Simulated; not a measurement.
Is this B₇C stable against decomposition?

Computed with DFT PBE, scalar-relativistic, plane waves, PAW. All cells share a 420 eV cutoff and Γ-centred k meshes spaced at most about 0.3 Å⁻¹ (about 0.25 or finer for metals, 2π included). No spin polarisation.

Formation energies are uncorrected and refer to the elements' standard structures at the same level.

These are static total energies at zero pressure. The reference form of C is held partly by dispersion forces, which this level lacks.

The competitors are the elements and 3 reference phases of this chemical system (from databases or known types: B13C2, B4C, B6C), relaxed at the same level; other known phases may be missing.

The candidate was reached from: CePd7 type (Fm-3m).

```
CELL_PARAMETERS angstrom
0.00000 2.86748 2.86748
2.86748 0.00000 2.86748
2.86748 2.86748 0.00000
ATOMIC_POSITIONS crystal
B 0.50000 0.00000 0.00000
B 0.00000 0.50000 0.50000
B 0.00000 0.50000 0.00000
B 0.50000 0.00000 0.50000
B 0.00000 0.00000 0.50000
B 0.50000 0.50000 0.00000
B 0.50000 0.50000 0.50000
C 0.00000 0.00000 0.00000
```

**Question.** Into what would it decompose?

**Answer.** Its formation energy is 1.781 eV/atom. The lowest competing mixture at this composition is this:

```json
{"phase": "B", "space group": "-", "source": "element", "share of atoms": "0.0625", "ΔE_f (eV/atom)": "0.000"}
{"phase": "B13C2", "space group": "R-3m (No. 166)", "source": "Materials Project", "share of atoms": "0.9375", "ΔE_f (eV/atom)": "-0.071"}
```

The mixture lies at -0.067 eV/atom, and the candidate lies 1.85 eV/atom above it. The candidate matches no cell in the subsets of the Crystallography Open Database and the Materials Project at hand. The margin is far too high for a likely synthesis.
